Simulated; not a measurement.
**91Zr NMR of the central transition in BaCaCeZrO6**

Cell: a computed structure from the Materials Project (it need not be an observed phase).

Space group P-1 (No. 2); a = 5.9736, b = 6.0469, c = 8.5440 Å, α = 89.73°, β = 89.75°.

```csv
site,Wyckoff,site symmetry,x,y,z
Ba,2i,1,0.4935,0.4681,0.2502
Ca,2i,1,0.0072,0.9631,0.2522
Ce5,1c,-1,0.0000,0.5000,0.0000
Ce6,1f,-1,0.5000,0.0000,0.5000
Zr7,1d,-1,0.5000,0.0000,0.0000
Zr8,1g,-1,0.0000,0.5000,0.5000
O9,2i,1,0.7883,0.8054,0.9379
O10,2i,1,0.7150,0.2972,0.5292
O13,2i,1,0.7022,0.2832,0.9664
O14,2i,1,0.8089,0.7924,0.5595
O17,2i,1,0.6069,0.9995,0.2416
O18,2i,1,0.9353,0.5649,0.2585
```

One atom of each set is listed.

The numbers come from a DFT calculation (r2SCAN, plane waves and PAW, scalar-relativistic, 500 eV cutoff, Γ-centred 4×4×3 k-points, Fermi–Dirac smearing 0.02 eV).

91Zr has I = 5/2 and Q = -176.0 mb (Pyykkö 2018); at 35.2 T its Larmor frequency is ν₀ = 139.9 MHz. Only the quadrupole interaction is simulated: positions count from each site's isotropic chemical shift, and J coupling is left out, as are shift anisotropy and dipolar coupling, which fast spinning averages.

The Zr sites: Zr7 (1 atom; 6 O at 2.11–2.16 Å); Zr8 (1 atom; 6 O at 2.11–2.17 Å).

Fitted components of the simulated spectrum:

```
component  |C_Q| (MHz)     η
        A         18.3  0.24
        B         20.5  0.30
```

(1) Which site most likely gives which component?

Answers

(1) By the calculation, A is Zr7, B is Zr8. Like point charges on the first shell alone (each adding as 1/d³) would give the same order.

Without spin–orbit coupling (the program notes it for Zr) the gradients can shift by some per cent, and by up to a factor of two, as the program warns.

Hardware: 1 thread of Intel Xeon Platinum 8488C (Sapphire Rapids) (x86_64; 2 cores open to the job, memory cap 2.5 GiB, no GPU), a shared host with a load of 0.2 a core. Wall time 3.5 min, CPU time 3.5 min, peak memory 1.5 GiB.
